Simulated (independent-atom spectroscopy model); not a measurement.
Computed as the mass-weighted sum of elemental attenuation coefficients from the Elam tables. Densities come from database cells, mostly DFT-relaxed, and some compounds are hypothetical. Photon energy 20 keV.

Q: Order these materials by narrow-beam half-value layer (mm), smallest first.
A. PrCd₂Cu₉ (8.654 g/cm³)
B. CeCo₄B₄ (7.779 g/cm³)
C. Sm₆Mg₂₃C (3.358 g/cm³)
D. Nb₂Pd (9.514 g/cm³)
E. MnSi₂Pd₃ (8.282 g/cm³)
F. Cd₄Te₅Pb (5.72 g/cm³)

A: D (0.0132), A (0.0262), B (0.0332), F (0.0378), E (0.0520), C (0.0803).
